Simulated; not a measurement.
A starting guess for TaAlB:

```
CELL_PARAMETERS angstrom
      1.61430    -7.03470     0.00000
      1.61430     7.03470     0.00000
      0.00000     0.00000     3.11870
ATOMIC_POSITIONS crystal
  Al 0.69871 0.30129 0.25000
  Al 0.30129 0.69871 0.75000
  B  0.46636 0.53364 0.75000
  B  0.53364 0.46636 0.25000
  Ta 0.08953 0.91047 0.75000
  Ta 0.91047 0.08953 0.25000
```

**Question.** What pressure and largest force component does DFT-PBEsol with PAW potentials find here?

**Answer.** 10.4 GPa and 0.66 eV/Å.

**Question.** Cell and atoms are relaxed under the start's symmetry. What changes?

**Answer.** The volume grows by 4.7 % and the energy changes by -27 meV/atom; space group Cmcm. Structure at the end of this first relaxation, on a coarse k-mesh:
```
CELL_PARAMETERS angstrom
      1.64377    -7.27277     0.00000
      1.64377     7.27277     0.00000
      0.00000     0.00000     3.10262
ATOMIC_POSITIONS crystal
  Al 0.70037 0.29963 0.25000
  Al 0.29963 0.70037 0.75000
  B  0.46868 0.53132 0.75000
  B  0.53132 0.46868 0.25000
  Ta 0.08854 0.91146 0.75000
  Ta 0.91146 0.08854 0.25000
```

The start of the workflow was typed in or built on a structure type; neither database checked (COD, Materials Project) lists it. Whether it is the stable phase at ambient conditions was not checked. Symmetry was held in the PBEsol relaxation; whether a distortion lowers the energy is not shown. The run is not spin-polarised. Scalar-relativistic: spin–orbit coupling is off unless named, which matters more the heavier the elements.

Potentials: the earlier of the program's two PAW sets. The files were generated under PBE; for other functionals the program regenerates the frozen cores, and for LDA and PBEsol the local potential too.
